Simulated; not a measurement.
Simulated powder pattern, Ag Kα, λ = 0.560885 Å (kinematic, ideal powder, no thermal factors, no anomalous dispersion; the 30 strongest lines at most, above 1 %, up to 2θ = 30°):

| 2θ (°) | I/Imax (%) |
|---|---|
| 10.89 | 20 |
| 12.58 | 100 |
| 17.83 | 79 |
| 20.94 | 12 |
| 21.88 | 30 |
| 25.32 | 14 |
| 27.63 | 5.4 |
| 28.37 | 40 |

The pattern belongs to a structure relaxed with plane-wave PAW PBEsol.

**Question.** Which of these materials gives this?
A. MoP, CsCl type
B. CdTe, rock salt
C. MoIr, rock salt
D. NbRu, rock salt

**Answer.** C, MoIr, rock salt

**Question.** Give the lattice parameters.

**Answer.** a = 5.118 Å.

Space group Fm-3m (rock salt). The start of the workflow was typed in or built on a structure type; neither database checked (COD, Materials Project) lists it. COD files the formula under space group No. 51. Its standing as an ambient phase is unchecked. The PBEsol relaxation kept the symmetry of its start. At this level the phase is mechanically unstable. The run is not spin-polarised. Its formation energy is positive at this level, so the cell may be metastable or incomplete. Scalar-relativistic: spin–orbit coupling is off unless named, which matters more the heavier the elements.

Potentials: the earlier of the program's two PAW sets. The files were generated under PBE; for other functionals the program regenerates the frozen cores, and for LDA and PBEsol the local potential too.
